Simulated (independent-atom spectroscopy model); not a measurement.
# Ion backscattering of BaGe₂Ru₂

Material: BaGe₂Ru₂, density 7.413 g/cm³ (from a DFT-relaxed cell). Calculated for a thin film: kinematic factor at the mean atomic weight, Rutherford cross section in the laboratory frame with L'Ecuyer screening, area = atoms × cross section. Energy loss, isotope splitting and nuclear resonances are left out, resolution is ideal, and atoms about as light as the ion give no peak.

Conditions: 1.5 MeV ⁴He ions, scattering angle 150°.

```csv
energy (keV),assignment,relative intensity,kinematic factor,cross section (b/sr)
1221,Ge,52.9,0.8139,2.68
1294,Ru,100.0,0.8625,5.06
1345,Ba,80.8,0.8969,8.17
```

Task: How do the shares of the listed intensity compare with the atomic fractions?

Result: Ru: 42.8 % of the intensity, 40.0 % of the atoms; Ba: 34.6 % of the intensity, 20.0 % of the atoms; Ge: 22.7 % of the intensity, 40.0 % of the atoms. The Rutherford cross section grows roughly as Z².
